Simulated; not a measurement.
## Formation energy of AcTe (zincblende structure)

Level of theory: DFT, PBE, scalar-relativistic, no spin polarisation; plane waves to 600 eV with PAW datasets, Γ-centred 8×8×8 mesh, 0.05 eV Gaussian smearing; PAW files: the program's generated set soft_2.

This is a trial structure made by placing the elements on a prototype's sites, so it needn't be the stable form.

Symmetry: F-43m, No. 216, cubic system. Conventional cell: a = 7.475 Å, b = 7.475 Å, c = 7.475 Å, α = 90.00°, β = 90.00°, γ = 90.00°. Ac (site symmetry -43m) is surrounded by 4 Te at 3.24 Å. Te (site symmetry -43m) has 4 Ac at 3.24 Å as nearest neighbours. (Neighbours are counted to 15 % beyond the shortest distance.)

The elements were computed in their standard states with the same datasets, cutoff and functional (metals past bismuth relaxed, though not below 94.5 % of their measured volumes, the rest of the way estimated from pressure and bulk modulus). Total energies depend on the potentials used, so only differences within one code and one set of settings carry meaning.

Energy of the relaxed cell (2 atoms, smearing extrapolated to zero): -23016.491 eV. Elements, in eV/atom: Ac -16034.583, Te -6979.959.

Question: What is the formation energy?

Answer: [-23016.491 − (1 × -16034.583 + 1 × -6979.959)] / 2 = -0.97 eV/atom, or -94 kJ per mole of atoms.

The value is for 0 K, without zero-point energy. A negative value shows stability against the elements alone, not against other compounds or structures.

With 37 valence electrons in the calculation's cell and no magnetic order, the bands, two electrons each, can't all be full or empty: band theory demands a metal. A formal count (Ac³⁺, Te²⁻) leaves 1 electron a formula unit beyond the anions' closed shells. It goes into the bands above the anion p states, which fits the metal found.

Scalar-relativistic only: spin–orbit splittings of the heavy atoms' levels are missing. Spin polarisation wasn't tried.

Time and hardware: 8 of the runs behind this (PBE single point; inputs of 2 atoms) took 6.5 to 46 s of wall time each (median 7.6 s), on 2 threads of Arm Neoverse V1. Launch command: `dft run input.yaml --threads 2 --pin off --max-ram 3072MiB --backend cpu --events-out ev --progress --plain --runs-dir out`. The hosts were shared, and the program was a development build.
